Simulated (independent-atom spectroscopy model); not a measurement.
Model calculation of the angle-resolved photoelectron peak ratio of a uniform film on a substrate, with effective attenuation lengths from TPP-2M inelastic mean free paths (nominal band gaps) corrected for elastic scattering by the single-scattering albedo, Dirac-Hartree-Slater cross sections, magic-angle geometry in the dipole approximation. Angles are from the surface normal. Film AlN (3.07 g/cm³) on Si (2.33 g/cm³), photon energy 1486.7 eV, peaks N 1s (film) and Si 2s (substrate).

Attenuation lengths: 2.30 nm for the film peak in the film, 2.75 nm for the substrate peak in the film and 2.75 nm in the substrate.

Q: The model is R = R∞·[1 − exp(−d/(L_f cos θ))]/exp(−d/(L_s cos θ)), with L_f and L_s the lengths of the film and substrate peaks in the film, and R∞ = 1.419 the ratio of the two bulk signals. How thick is the film?

```
emission angle (°)  film/substrate ratio
                 0                  14.2
                10                  14.8
                20                  16.7
                30                  20.9
                40                  30.3
                45                  39.5
                50                  55.5
                55                  87.0
```

A: d = 6.5 nm. At normal emission 1 − exp(−d/L_f) = 0.941 and exp(−d/L_s) = 0.0940, which gives R ≈ 14.2.
